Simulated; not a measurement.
Bi2TeO2:
```
Bi2TeO2
1.0
    4.03594     0.00000     0.00000
   -2.01797     3.49523     0.00000
    0.00000     0.00000     7.33040
Bi Te O
2 1 2
Direct
  0.66667   0.33333   0.79837
  0.33333   0.66667   0.20163
  0.00000   0.00000   0.50000
  0.66667   0.33333   0.11438
  0.33333   0.66667   0.88562
```

Relaxed with PBEsol. Special points in fractions of this cell's reciprocal vectors: Γ (0.000, 0.000, 0.000); M (0.500, 0.000, 0.000); K (0.333, 0.333, 0.000); A (0.000, 0.000, 0.500); L (0.500, 0.000, 0.500); H (0.333, 0.333, 0.500).

List the band energies nearest the valence-band maximum at these points for plane-wave PAW PBEsol.

In eV from the valence-band maximum; about four levels below and three above (degenerate sets whole), none deeper than 8.9 eV; points with the same levels are listed once.

```csv
k,below,above
Γ,-2.80 -0.64 -0.11 -0.11,2.53 2.93 2.93
M,-2.99 -2.18 -0.97 -0.77,1.91 2.73 2.97
K,-2.51 -2.51 -1.37 -1.09 -1.09,1.61 1.61 2.88
A,-1.68 -0.29 0.00 0.00,1.95 1.95 2.40
L,-2.12 -1.76 -1.30 -0.77,0.86 3.14 3.67 3.67
H,-3.45 -3.45 -1.72 -1.36 -1.36,2.66 2.66 2.76
```

Space group P-3m1. The start of the workflow was typed in or built on a structure type; neither database checked (COD, Materials Project) lists it. Its standing as an ambient phase is unchecked. The cell was relaxed with PBEsol under the symmetry of its start; its stability against distortions is not shown here. The volume moved by 21 % from the start of the relaxation. Spin–orbit coupling is left out wherever it is not named.

Potentials: the earlier of the program's two PAW sets. The files were generated under PBE; for other functionals the program regenerates the frozen cores, and for LDA and PBEsol the local potential too.
